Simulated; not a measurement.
# Settings compared: In$_{2}$SiRu$_{2}$

The input file (plane waves):

```yaml
crystal:
  lattice:
    - [0.0, 4.331461, 0.0]
    - [4.331461, 0.0, 0.0]
    - [2.16573, 2.16573, -5.091473]
  atoms:
    - { symbol: Ru, position: [0.75, 0.25, 0.5] }
    - { symbol: Ru, position: [0.25, 0.75, 0.5] }
    - { symbol: Si, position: [0.0, 0.0, 0.0] }
    - { symbol: In, position: [0.375, 0.375, 0.25] }
    - { symbol: In, position: [0.625, 0.625, 0.75] }
  symmetry: { tolerance: 0.0003 }
kpoints:
  mp_grid: { grid: [5, 5, 5], shift: [0, 0, 0] }
magnetization:
  spin_polarized: false
scf:
  occupations: { method: fermi_dirac, width: 0.017 }
hamiltonian:
  pseudopotentials: { kind: paw }
  xc: pbe
basis:
  ecutwfc: 420
output:
  forces: true
  stress: true
  eigenvalues: true
```

Launch command:

```bash
dft run input.yaml --threads 1 --pin off --max-ram 2560MiB --backend cpu --events-out ev --progress --plain --runs-dir out
```

Origin of the cell: a known structure type with other elements, at an estimated volume, so it need not be a known compound.

Output of this run (shortened):

```
Pseudopotentials: kind: paw
Pseudopotential: Ru, paw, valence charge 16, recommended cutoff 420 eV (normal), Ru.paw
Pseudopotential: Si, paw, valence charge 4, recommended cutoff 420 eV (normal), Si.paw
Pseudopotential: In, paw, valence charge 13, recommended cutoff 420 eV (normal), In.paw
Functional definition: PBE
  exchange = pbe_x(kappa = kappa, mu = beta*pi^2/3)
  correlation = pbe_c(beta = beta)
Crystal: 5 atoms, lattice volume = 95.524 Å³
Basis set: ecut = 420 eV, 1865 PW (Γ), exchange–correlation on 60×60×80 points (8 copies of the dense FFT grid, shifted against one another)
Bands: 38, of which v1, the nominal top of the filled ones, is band 31 counted from 1 (30 counted from 0)
Symmetry: 16 space group operations
Space group: I4/mmm (ITA 139), of the structure as read, at distance tolerance 1.4e-3 Å
[… 7 lines left out …]
Initial density: superposition of atomic densities (neutral atoms: chi_scale 0, normalization atom), corrected by the library's trained network
Functional: x = pbe(κ = 0.804, μ = 0.219515), c = pbe(β = 0.066725)
SCF iter   1: F=—  HF=-23583.234786 eV  Δρ=7.24e-3  dr2=4.44e-2
SCF iter   2: F=—  HF=-23583.230615 eV  Δρ=3.57e-3  dr2=1.34e-2  defer=22
SCF iter   3: F=—  HF=-23583.228878 eV  Δρ=8.25e-4  dr2=4.27e-4  defer=28
SCF iter   4: F=—  HF=-23583.228810 eV  Δρ=2.76e-4  dr2=6.60e-5  defer=28
SCF iter   5: F=—  HF=-23583.228795 eV  Δρ=9.18e-5  dr2=6.36e-6  defer=28
SCF iter   6: F=—  HF=-23583.228795 eV  Δρ=4.24e-5  dr2=1.26e-6  defer=28
SCF iter   7: F=—  HF=-23583.228795 eV  Δρ=1.03e-5  dr2=2.31e-7  defer=28
SCF iter   8: F=-23583.228795 eV  HF=-23583.228795 eV  Δρ=4.89e-6  dr2=1.81e-8
SCF 1 converged in 8 iterations: F = -23583.228795 eV  dr2 = 1.81e-8
SCF converged after 8 iterations
Free energy (F): -23583.228795 eV
Harris-Foulkes:  -23583.228795 eV  (|F-HF|=1.08e-8)
Internal energy: -23583.217003 eV  (E = F + TS)
E sigma→0 (E₀):  -23583.222899 eV
Entropy (-TS):   -0.011792 eV (-2.358 meV/atom)
Fermi energy:    13.155917 eV
--- Per-component energies (eV) ---
  E_band       = -325.698069
  E_kinetic    = 1565.480109
  E_local      = -6753.016169  (includes V_loc(G=0)·N_el)
  E_nonlocal   = 1454.305715
  E_hartree    = 2593.725589
  E_xc         = -868.767070
  E_vxc        = -725.992635  (∫ρ·V_xc dr)
  E_paw        = -15744.761383  (= ΣΔE_a)
  E_vpaw       = -1053.933105  (= ΣTr[D̂ρ^β])
  E_aug_tail   = -0.000292  (compensation charges beyond the density's cutoff)
  E_ewald      = -5830.183502
  E_smearing   = -0.011792  (= −TS)
  Σ components = -23583.228795   (vs F -23583.228795, Δ=0.00e0)
--- Forces (eV/Å), atoms counted from 1 ---
  atom   1  Ru    -0.000000     0.000000    -0.000000
  atom   2  Ru     0.000000    -0.000000     0.000000
  atom   3  Si    -0.000000    -0.000000     0.000000
  atom   4  In     0.000000     0.000000     0.837907
  atom   5  In    -0.000000    -0.000000    -0.837907
  max |Σ_I F_I| component: 1.11e-16 eV/Å
--- Stress (GPa, compression-positive) ---
       12.430128       0.000000       0.000000
        0.000000      12.430128       0.000000
        0.000000       0.000000      16.738088
  P = ⅓ Tr σ = 13.8661 GPa (138.661 kbar)
```

The same input was run again with these changes:

1. `hamiltonian.hubbard` default → { sites: [{ species: Ru, l: d, u_eff: 3.0 }], double_counting: fll }; `basis.xc_grid` default → 4
2. `hamiltonian.pseudopotentials` { kind: paw } → { kind: paw, source: jth }; `kpoints.mp_grid.shift` [0, 0, 0] → [0.5, 0.5, 0.5]
3. `hamiltonian.xc` pbe → pbesol; `scf.occupations.method` fermi_dirac → gaussian; `scf.occupations.width` 0.017 → 0.1
4. `kpoints.mp_grid.grid` [5, 5, 5] → [5, 4, 6]; `scf.max_iter` default → 75

```tsv
run	end	SCF iterations	P (GPa)	max force component (eV/Å)	moment (μB)	ΔE(σ→0) (meV/atom)
base	converged	8	13.87	0.838	–	0
1	converged	9	11.96	0.436	–	–
2	converged	9	13.41	0.748	–	–
3	converged	7	8.45	0.612	–	–
4	converged	7	13.69	0.737	–	-2.98
```

Energies are compared only where functional, datasets, charge and starting cell are the same.

Not properties of the system: run 4 (a mesh that breaks the symmetry).

Caveats of the base run: no moments, though an odd count or open d shells may carry them; the k mesh is coarse if the cell is a metal.

Run 2: the cutoff lies below the datasets' advice; the k mesh keeps only part of the crystal's symmetry.
Run 4: the k mesh keeps only part of the crystal's symmetry.

Time of the base run: 4.4 s on 1 thread of Arm Neoverse V1, on a shared host, peak memory 0.37 GiB, from the program's own first density.
